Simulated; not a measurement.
## CoO: computed property card

CoO:
```xyz
4
Lattice="2.8154 0.0000 0.0000 -1.4077 2.4382 0.0000 0.0000 0.0000 5.3816" Properties=species:S:1:pos:R:3 pbc="T T T"
Co     0.0000     0.0000     0.0000
Co     0.0000     0.0000     2.6908
O      0.0000     1.6255     1.3454
O      1.4077     0.8127     4.0362
```
The run is spin-polarised; directions of the spins, atom by atom: ↑ ↓ 0 0.

Space group P6_3/mmc (No. 194), NiAs type; conventional cell a = b = 2.8154 Å, c = 5.3816 Å, α = β = 90.00°, γ = 120.00°.

Method: PBE in a plane-wave PAW code. Geometry: relaxed at this level of theory. Other levels are named where they apply.

### Cell and energy

```
Item                                                           Value
-----------------------------------------------------  -------------
Volume per atom                                              9.24 Å³
Density                                                   6.74 g/cm³
Formation energy from the elements (no fitted shifts)  -0.58 eV/atom
```

### Electronic structure

```
Quantity                                                                   Result
------------------------------------  -------------------------------------------
Electronic character                                            metallic (no gap)
Density of states at the Fermi level  1.1 states/eV per atom (mean over ±0.08 eV)
```

### Magnetism

```
Property                   Result
--------------  -----------------
Magnetic order  antiferromagnetic
Net moment       0.00 μB per atom
```

The start of the workflow was typed in or built on a structure type; neither database checked (COD, Materials Project) lists it. It is not the phase usual at ambient conditions (space group No. 225). The PBE relaxation kept the symmetry of its start, as lowered by the spin order; whether a distortion lowers the energy is not shown. Spin order of the final state: antiferromagnetic, chosen from 3 collinear starts compared on coarse meshes (ties went to the first, and starts can fall back to one state), not a proven ground state. No Hubbard U is applied. The compound may be a true metal, but semilocal functionals without U, or a wrong spin order, can also close a gap. Point labels and valley counts follow the cell and symmetry of the run, lower than the named group. The references are the lowest solids computed at this level, not always the standard phases (solids in place of the gases).

Potentials: the later of the program's two PAW sets.
